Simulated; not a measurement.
Question: A sheet of Ge$_{2}$H (diamond (111) sheet of 2 bilayers, P-3m1 in the vacuum cell, 6 atoms) is relaxed with the unnamed program at the r²SCAN+D4 level (PAW). What in-plane lattice and thickness result?

Answer: a = 3.997 Å; 7.08 Å between the outermost nuclei.

Band gap: 1.06 eV (direct). Valence-band maximum: at Γ. Conduction-band minimum: at Γ. Electron effective mass, in the valley at Γ: 0.079 mₑ. Hole effective mass, in the valley at Γ: band 1: 0.57 mₑ; band 2: 0.060 mₑ. Electron effective mass with spin–orbit coupling, in the valley at Γ: 0.078 mₑ. Hole effective mass with spin–orbit coupling, in the valley at Γ: 0.10 mₑ. HSE06 gap on the r²SCAN+D4 cell: 1.45 eV. Bader charges: Ge 0.00 to +0.32, H -0.31 e.

The layer was typed in or built on a layer type; whether it exists free-standing was not checked. Symmetry was held in the r²SCAN+D4 relaxation; whether a distortion lowers the energy is not shown. Scalar-relativistic: spin–orbit coupling is off unless named, which matters more the heavier the elements.

Potentials: the later of the program's two PAW sets.
